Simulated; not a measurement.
A starting guess for PbI2:

```xyz
3
Lattice="0.0000 3.8307 3.8307 3.8307 0.0000 3.8307 3.8307 3.8307 0.0000" Properties=species:S:1:pos:R:3 pbc="T T T"
Pb     0.0000     0.0000     0.0000
I      1.9153     1.9153     1.9153
I      5.7460     5.7460     5.7460
```

What pressure does PBE in a plane-wave PAW code find here?

3.9 GPa.

Cell and atoms are relaxed under the start's symmetry. What changes?

The volume grows by 12.4 % and the energy changes by -50 meV/atom; space group Fm-3m. Structure at the end of this first relaxation, on a coarse k-mesh:
```xyz
3
Lattice="0.0000 3.9825 3.9825 3.9825 0.0000 3.9825 3.9825 3.9825 0.0000" Properties=species:S:1:pos:R:3 pbc="T T T"
Pb     0.0000     0.0000     0.0000
I      1.9913     1.9913     1.9913
I      5.9738     5.9738     5.9738
```

A made-up cell: these elements were put on the sites of a structure type; neither database checked (COD, Materials Project) lists it. It is not the phase usual at ambient conditions (space group No. 164). Symmetry was held in the PBE relaxation; its stability against distortions is not shown here. Spin–orbit coupling is left out wherever it is not named.

Potentials: the later of the program's two PAW sets.
